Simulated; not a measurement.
# ¹⁷O quadrupole couplings across 5 crystals

All values are calculated (DFT, PBE, plane waves and PAW, scalar-relativistic, 420 eV cutoff), not measured. Q = -25.58 mb (Pyykkö 2018), I = 5/2. The cells come from the COD and the Materials Project (computed, not necessarily observed phases), with the atoms as given or relaxed (PBE, cell held). Calculated pressures reach 2 GPa in size and forces 0.2 eV/Å in them. Spin–orbit coupling is left out, which moves gradients at and beside heavy atoms (Ba, Ce, W) by some per cent and at some sites by far more. At most two sites a crystal are listed; metals, magnetic cells and gradients under 0.03 × 10²¹ V/m² (0.12 where the gap is under 1 eV) that symmetry doesn't force to zero are left out, and those under about 0.1 are uncertain even in sign.

```csv
crystal,space group,first shell of O,C_Q (MHz),η
Na3WClO4,P4/nmm,1 W at 1.79 Å; also 3 Na at 2.35–2.51 Å,-0.883,0.81
NaC3O3,Fddd,1 C at 1.25 Å; also 3 Na at 2.47–2.83 Å,9.69,0.02
NaC3O3,Fddd,1 C at 1.25 Å; also 2 Na at 2.46 Å,9.76,0.02
KClO2,Cmcm,1 Cl at 1.59 Å; also 4 K at 2.80–3.05 Å,-14.7,0.42
BaSrCeZrO6,P-1,"1 Zr at 2.13 Å, 1 Ce at 2.26 Å, angle 156°; also 1 Sr at 2.68 Å, 1 Ba at 2.69 Å",-0.493,0.27
BaSrCeZrO6,P-1,"1 Zr at 2.12 Å, 1 Ce at 2.24 Å, angle 159°; also 2 Ba at 2.70–3.04 Å, 1 Sr at 2.92 Å",-0.754,0.29
SnI2O6F2,P2_1,"1 I at 1.86 Å, 1 Sn at 2.06 Å, angle 134°",-8.82,0.33
SnI2O6F2,P2_1,"1 I at 1.87 Å, 1 Sn at 2.07 Å, angle 135°",-9.17,0.45
```

By the number of first neighbours, |C_Q| spans 0.88 to 15 MHz with 1, 0.49 to 9.2 MHz with 2.

In NaC3O3 small gradients can still move by 0.1 × 10²¹ V/m² or more with the k-mesh.

Time and hardware: 5 timed runs behind this (inputs of 8 to 28 atoms) took 29 s to 5.4 min of wall time each (median 1.9 min), on 1 to 2 threads of Arm Neoverse N1 or Arm Neoverse V2. Launch command of the longest: `dft run input.yaml --threads 2 --pin off --max-ram 5120MiB --backend cpu --events-out ev --progress --plain --runs-dir out`. The hosts were shared, so the times are rough. The program was a development build.
